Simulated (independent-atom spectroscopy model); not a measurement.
## FeNiP₂O₈: X-ray fluorescence

Material: FeNiP₂O₈, density 3.607 g/cm³ (from a DFT-relaxed cell). Calculated with the Sherman equation for a thick sample under monochromatic light: primary fluorescence only, ideal detector. Only a fixed set of main lines is modelled (Kα, Kβ; from Sc Lℓ, Lη, Lα, Lβ1-4,6,15, Lγ1-3; from Gd Mα and Mβ, which are rough), and Siegbahn partners within 80 eV are merged at their weighted mean. Lines under 1 keV or 0.3 % are left out.

Conditions: 20.216 keV photons, incidence 90°, take-off 30° from the surface.

```
energy (keV)  assignment  relative intensity  depth (μm)
       6.400    Fe Kα1,2                92.3          18
       7.058    Fe Kβ1,3                15.9          24
       7.472    Ni Kα1,2               100.0          13
       8.265    Ni Kβ1,3                17.4          16
```

The depth is the 1/e sampling depth of each line in this geometry.

No peak is listed for P, O: its lines are not excited, lie outside the range or fall under the cut.
